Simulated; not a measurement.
hypothetical Zr (diamond)

```
Zr
1.0
    0.00000     3.06861     3.06861
    3.06861     0.00000     3.06861
    3.06861     3.06861     0.00000
Zr
2
Direct
  0.25000   0.25000   0.25000
  0.00000   0.00000   0.00000
```

The slice is a {100} plane (indices of the conventional cell) through the point (0.000, 0.000, 0.000) (fractional), spanned by u = [100] and v = [0 1 -1] in vectors of this cell: u (4.34 Å) and v (4.34 Å, at 90° to u). It covers one period; positions are fractions (u, v).

Level of theory: PBEsol (plane waves to 420 eV, PAW, scalar-relativistic). k mesh 13×13×13. These are valence fields of a PAW run, semicore shells included where kept as valence: close to a nucleus they are smooth pseudo fields. Zr is run without spin polarisation. Zr was placed on the diamond prototype; in this space group it isn't among the measured cells at hand, so it is a hypothetical phase, unless it forms under other conditions; the measured cells at hand have space group No. 194 (hcp, the phase at ambient conditions) or 229 (bcc, the high-temperature phase). Zr was relaxed with its symmetry unable to fall.

### Question
Sketch the valence electron density on this plane as a map.

### Answer
```tsv
v \ u	0.00	0.10	0.20	0.30	0.40	0.50	0.60	0.70	0.80	0.90
0.90	0.6	0.5	-0.2	-0.7	-0.9	-0.9	-0.9	-0.7	-0.2	0.5
0.80	0.1	-0.2	-0.6	-0.9	-1.0	-1.1	-1.0	-0.9	-0.6	-0.2
0.70	-0.6	-0.7	-0.9	-1.1	-1.2	-1.2	-1.2	-1.1	-0.9	-0.7
0.60	-0.8	-0.9	-1.0	-1.2	-1.3	-1.4	-1.3	-1.2	-1.0	-0.9
0.50	-0.9	-0.9	-1.1	-1.2	-1.4	-1.4	-1.4	-1.2	-1.1	-0.9
0.40	-0.8	-0.9	-1.0	-1.2	-1.3	-1.4	-1.3	-1.2	-1.0	-0.9
0.30	-0.6	-0.7	-0.9	-1.1	-1.2	-1.2	-1.2	-1.1	-0.9	-0.7
0.20	0.1	-0.2	-0.6	-0.9	-1.0	-1.1	-1.0	-0.9	-0.6	-0.2
0.10	0.6	0.5	-0.2	-0.7	-0.9	-0.9	-0.9	-0.7	-0.2	0.5
0.00	0.4	0.6	0.1	-0.6	-0.8	-0.9	-0.8	-0.6	0.1	0.6
```

Values: log₁₀ of the valence density in e/Å³. The scale is logarithmic, as a density can span decades between atoms and voids.
